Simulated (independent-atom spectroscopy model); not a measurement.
# Ba₃Nb₂ZnO₉: photoelectron survey

Material: Ba₃Nb₂ZnO₉, density 6.226 g/cm³ (from a DFT-relaxed cell). Simulated survey. Each area is atoms × Dirac-Hartree-Slater cross section × dipole angular factor (unpolarised light) × TPP-2M mean free path, with flat transmission and tabulated elemental binding energies, so there are no chemical shifts. The TPP-2M gap parameter is set to 0, which shortens the paths if the solid is an insulator. Listed are full shells bound by more than 14 eV, with kinetic energy above 150 eV and area above 1 % of the strongest (a doublet is listed only if both partners pass the cuts on binding and kinetic energy, and then whole if its stronger partner passes 1 %); Auger lines and the 2s levels of N, O and F are left out, and shallow levels are bands in real solids.

Conditions: photon energy 1253.6 eV, 90° between source and analyser.

| binding energy (eV) | assignment | relative intensity |
| --- | --- | --- |
| 14.8 | Ba 5p3/2 | 3.2 |
| 17.0 | Ba 5p1/2 | 1.6 |
| 30.3 | Ba 5s | 1.7 |
| 30.8 | Nb 4p3/2 | 4.1 |
| 32.6 | Nb 4p1/2 | 2.1 |
| 56.4 | Nb 4s | 2.2 |
| 88.6 | Zn 3p3/2 | 5.0 |
| 89.9 | Ba 4d5/2 | 26.9 |
| 91.4 | Zn 3p1/2 | 2.6 |
| 92.6 | Ba 4d3/2 | 18.6 |
| 139.8 | Zn 3s | 2.7 |
| 178.6 | Ba 4p3/2 | 19.0 |
| 192.0 | Ba 4p1/2 | 9.0 |
| 202.3 | Nb 3d5/2 | 25.1 |
| 205.0 | Nb 3d3/2 | 17.3 |
| 253.5 | Ba 4s | 7.8 |
| 360.6 | Nb 3p3/2 | 23.2 |
| 376.1 | Nb 3p1/2 | 11.5 |
| 466.6 | Nb 3s | 8.7 |
| 532.0 | O 1s | 56.7 |
| 780.5 | Ba 3d5/2 | 100.0 |
| 795.7 | Ba 3d3/2 | 66.6 |
| 1021.8 | Zn 2p3/2 | 16.6 |
| 1044.9 | Zn 2p1/2 | 8.0 |

Task: How do the shares of the listed intensity compare with the atomic fractions?

Result: Ba: 57.8 % of the intensity, 20.0 % of the atoms; Nb: 21.4 % of the intensity, 13.3 % of the atoms; O: 12.9 % of the intensity, 60.0 % of the atoms; Zn: 7.9 % of the intensity, 6.7 % of the atoms. Subshell cross sections and mean free paths differ from peak to peak.
